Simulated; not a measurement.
## Phonons of CmP in the zincblende structure

The computed numbers are results of PBE+U (U_eff = 4 eV on Cm 5f), scalar-relativistic (collinear spin) in a plane-wave PAW code at 420 eV, Gaussian smearing of 0.05 eV. The datasets are the program's generated set soft_2.

```
CELL_PARAMETERS angstrom
0.00000 3.21269 3.21269
3.21269 0.00000 3.21269
3.21269 3.21269 0.00000
ATOMIC_POSITIONS crystal
Cm 0.00000 0.00000 0.00000
P 0.25000 0.25000 0.25000
```

This is a trial structure: such lanthanide and actinide compounds mostly take the rock-salt structure.

Moments typed, the run going on from the state of an earlier one (μB, in the order of the atoms): 7.43, 0.0.

The spin moment ends at 7.00 μB for each cell as shown.

Force constants come from finite displacements in a 2×2×2 supercell (the unit cell's 6×6×6 k-mesh, folded to it); the long-range dipole term is included. Masses typed (u): Cm 247.0. Points in reciprocal vectors of this cell: Γ = (0.000, 0.000, 0.000), X = (-0.500, -0.500, 0.000), U = (-0.375, -0.375, 0.250), K = (-0.375, 0.000, 0.375), L = (0.000, 0.000, 0.500), W = (-0.500, -0.250, 0.250).

Frequencies at the named points (cm⁻¹, imaginary ones negative):
```tsv
point	ω (cm⁻¹)
Γ	0 0 0 251 251 301
X	50 50 107 223 223 276
U	45 68 99 227 237 263
K	45 68 99 227 237 263
L	29 29 101 238 238 274
W	60 63 98 227 245 253
```

Q: Is the structure dynamically stable along this path, and where does the spectrum end?

A: Yes: no branch is imaginary beyond numerical noise. The highest frequency is 301 cm⁻¹, at Γ. Points that don't fit the supercell are interpolated.

Q: What does the harmonic approximation give for the vibrational free energy, entropy and heat capacity?

A: Zero-point energy 28.6 meV/atom.
```json
{"T (K)": "100", "F_vib (meV/atom)": "19.7", "S (J/K per mole of atoms)": "17.9", "C_V (J/K per mole of atoms)": "16.4"}
{"T (K)": "200", "F_vib (meV/atom)": "-6.3", "S (J/K per mole of atoms)": "31.4", "C_V (J/K per mole of atoms)": "21.9"}
{"T (K)": "300", "F_vib (meV/atom)": "-43.8", "S (J/K per mole of atoms)": "40.6", "C_V (J/K per mole of atoms)": "23.5"}
{"T (K)": "400", "F_vib (meV/atom)": "-89.6", "S (J/K per mole of atoms)": "47.4", "C_V (J/K per mole of atoms)": "24.1"}
{"T (K)": "500", "F_vib (meV/atom)": "-141.6", "S (J/K per mole of atoms)": "52.8", "C_V (J/K per mole of atoms)": "24.4"}
{"T (K)": "600", "F_vib (meV/atom)": "-198.8", "S (J/K per mole of atoms)": "57.3", "C_V (J/K per mole of atoms)": "24.6"}
{"T (K)": "700", "F_vib (meV/atom)": "-260.2", "S (J/K per mole of atoms)": "61.1", "C_V (J/K per mole of atoms)": "24.7"}
{"T (K)": "800", "F_vib (meV/atom)": "-325.2", "S (J/K per mole of atoms)": "64.4", "C_V (J/K per mole of atoms)": "24.7"}
{"T (K)": "900", "F_vib (meV/atom)": "-393.5", "S (J/K per mole of atoms)": "67.3", "C_V (J/K per mole of atoms)": "24.8"}
{"T (K)": "1000", "F_vib (meV/atom)": "-464.6", "S (J/K per mole of atoms)": "69.9", "C_V (J/K per mole of atoms)": "24.8"}
```

The highest mode, 301 cm⁻¹, is worth 430 K. At 300 K the heat capacity has reached 94 % of the classical limit 3R = 24.9 J/K per mole of atoms: a mode at k_BT already holds 92 % of its classical share, and one at 1.5 k_BT 83 %.

No spin–orbit coupling, a notable omission for heavy elements. Site moments are of spin, integrated over atomic spheres. Only parallel moments were tried, so the real magnetic order may be another.

Time and hardware: the PBE+U phonon run behind this took 3.9 min of wall time on 4 threads (processor not recorded). Launch command: `dft run input.yaml --threads 4 --pin off --max-ram 8192MiB --backend cpu --events-out ev --progress --plain --runs-dir out`. The program was a development build.
